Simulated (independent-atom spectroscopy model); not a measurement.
**Rb₂CoS₂: calculated X-ray and electron spectroscopy data**

Density 3.427 g/cm³ (from a DFT-relaxed cell); formula mass 294 g/mol; mass fractions Rb 58.1 %, Co 20.0 %, S 21.8 %.

**X-ray fluorescence.** Simulated primary fluorescence of a thick homogeneous sample (Sherman equation, xraylib cascade cross sections); no secondary enhancement or detector response. Only a fixed set of main lines is modelled (Kα, Kβ; from Sc Lℓ, Lη, Lα, Lβ1-4,6,15, Lγ1-3; from Gd Mα and Mβ, which are rough), and Siegbahn partners within 80 eV are merged at their weighted mean. Lines under 1 keV or 0.3 % are left out.

Conditions: 17.479 keV photons, incidence 60°, take-off 40° from the surface.

```
energy (keV)  assignment  relative intensity  depth (μm)
       6.925    Co Kα1,2                 4.6          11
       7.649    Co Kβ1,3                0.76          13
      13.375    Rb Kα1,2               100.0          23
      14.958    Rb Kβ1,3                17.7          26
      15.185      Rb Kβ2                 2.1          27
```

The depth is the 1/e sampling depth of each line in this geometry.

**Photoelectron survey.** Peak areas are calculated for a homogeneous solid (computed cross sections, dipole angular factors, TPP-2M paths, tabulated binding energies of the elements, no chemical shifts). The TPP-2M gap parameter is set to 0, which shortens the paths if the solid is an insulator. At this photon energy non-dipole terms are ignored and TPP-2M is extrapolated. Listed are full shells bound by more than 14 eV, with kinetic energy above 150 eV and area above 1 % of the strongest (a doublet is listed only if both partners pass the cuts on binding and kinetic energy, and then whole if its stronger partner passes 1 %); Auger lines and the 2s levels of N, O and F are left out, and shallow levels are bands in real solids.

Conditions: photon energy 9251.7 eV, 54.7° between source and analyser.

| binding energy (eV) | assignment | relative intensity |
| --- | --- | --- |
| 15.3 | Rb 4p3/2 | 1.5 |
| 16.3 | Rb 4p1/2 | 0.86 |
| 30.5 | Rb 4s | 2.8 |
| 58.9 | Co 3p3/2 | 1.3 |
| 59.9 | Co 3p1/2 | 0.70 |
| 101.0 | Co 3s | 3.4 |
| 112.0 | Rb 3d5/2 | 1.3 |
| 113.0 | Rb 3d3/2 | 0.92 |
| 230.9 | S 2s | 6.8 |
| 239.1 | Rb 3p3/2 | 14.4 |
| 248.7 | Rb 3p1/2 | 8.1 |
| 326.7 | Rb 3s | 19.9 |
| 778.1 | Co 2p3/2 | 9.3 |
| 793.2 | Co 2p1/2 | 5.0 |
| 925.1 | Co 2s | 21.7 |
| 1804.0 | Rb 2p3/2 | 84.3 |
| 1864.0 | Rb 2p1/2 | 47.1 |
| 2065.0 | Rb 2s | 100.0 |
| 2472.0 | S 1s | 79.2 |
| 7709.0 | Co 1s | 74.7 |

**X-ray optical constants.** Calculated from Henke scattering factors for independent atoms, n = 1 − δ + iβ; rough below about 100 eV and near edges. The attenuation length counts photoabsorption alone, and no critical angle is given where β exceeds 0.3 δ.

```csv
hν (eV),δ,β,attenuation length (μm),critical angle (°)
66.2,3.844e-02,1.524e-02,0.0978,–
91.84,1.844e-02,7.349e-03,0.146,–
95.7,1.661e-02,6.855e-03,0.150,–
183.3,4.049e-03,8.028e-03,0.0671,–
2984.3,7.040e-05,1.416e-05,2.33,0.680
4510.8,3.172e-05,3.126e-06,7.00,0.456
17479.3,2.087e-06,1.132e-07,49.9,0.117
19100,1.761e-06,8.185e-08,63.1,0.108
```

The total electron density is 0.934 per Å³.

**Electron-excited X-ray lines.** Simulated for a thin foil from relativistic binary-encounter-Bethe cross sections with tabulated yields, Coster-Kronig feeding and branching; no absorption or detector response. Only a fixed set of main lines is modelled (Kα, Kβ; from Sc Lℓ, Lη, Lα, Lβ1-4,6,15, Lγ1-3; from Gd Mα and Mβ, which are rough), and Siegbahn partners within 80 eV are merged at their weighted mean. Lines under 0.5 % are left out.

Conditions: 200 keV beam, spectrum up to 20 keV.

| energy (keV) | assignment | relative intensity |
| --- | --- | --- |
| 0.678 | Co Lℓ | 3.5 |
| 0.693 | Co Lη | 0.92 |
| 0.776 | Co Lα1,2 | 39.5 |
| 0.791 | Co Lβ1 | 11.3 |
| 0.866 | Co Lβ3,4 | 2.2 |
| 1.482 | Rb Lℓ | 4.1 |
| 1.542 | Rb Lη | 1.5 |
| 1.694 | Rb Lα1,2 | 100.0 |
| 1.752 | Rb Lβ1 | 42.9 |
| 1.775 | Rb Lβ6 | 0.55 |
| 1.823 | Rb Lβ3,4 | 5.9 |
| 2.051 | Rb Lγ2,3 | 0.66 |
| 2.307 | S Kα1,2 | 88.7 |
| 2.464 | S Kβ1,3 | 5.5 |
| 6.925 | Co Kα1,2 | 47.5 |
| 7.649 | Co Kβ1,3 | 6.4 |
| 13.375 | Rb Kα1,2 | 61.9 |
| 14.958 | Rb Kβ1,3 | 9.6 |
| 15.185 | Rb Kβ2 | 1.1 |
